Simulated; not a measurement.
Problem. Each is relaxed and computed with plane-wave PAW LDA. Which is the only one with a gap?
A. SrNiF6, R-3m (Sr on 3b, Ni on 3a, F on 18h)
B. SrP3, C2/m (Pearson symbol mS32)
C. Sr3Li4Sb4, Immm (Pearson symbol oI22)
D. BaCu4As2, R-3m (Cu on 6c, Cu on 6c, Ba on 3a, As on 6c)

Solution. A, SrNiF6, R-3m (Sr on 3b, Ni on 3a, F on 18h). SrNiF6: gap 1.28 eV (indirect); BaCu4As2: metal; Sr3Li4Sb4: metal; SrP3: metal. Standing as an ambient phase not checked: SrNiF6, R-3m (Sr on 3b, Ni on 3a, F on 18h); BaCu4As2, R-3m (Cu on 6c, Cu on 6c, Ba on 3a, As on 6c); Sr3Li4Sb4, Immm (Pearson symbol oI22); SrP3, C2/m (Pearson symbol mS32). Unstable at this level: SrNiF6, R-3m (Sr on 3b, Ni on 3a, F on 18h). All cells were relaxed under the symmetry of their starts (and spin orders); stability against distortions was not tested throughout. Rows with no word on spin ran without spin polarisation. Spin–orbit coupling is left out wherever it is not named.

Potentials: the later of the program's two PAW sets.
